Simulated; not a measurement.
AlBRu₃ (cubic perovskite, Pm-3m) is relaxed with plane-wave PAW PBEsol. What lattice parameters of the conventional cell result?

a = 4.012 Å.

Is it a metal or does it have a gap at this level?

No gap at this level.

The start of the workflow was typed in or built on a structure type; neither database checked (COD, Materials Project) lists it. Its standing as an ambient phase is unchecked. Symmetry was held in the PBEsol relaxation. At this level the phase is dynamically unstable (imaginary phonons). The run is not spin-polarised. The volume moved by -16 % from the start of the relaxation. Spin–orbit coupling is left out wherever it is not named.

Potentials: the earlier of the program's two PAW sets. The files were generated under PBE; for other functionals the program regenerates the frozen cores, and for LDA and PBEsol the local potential too.
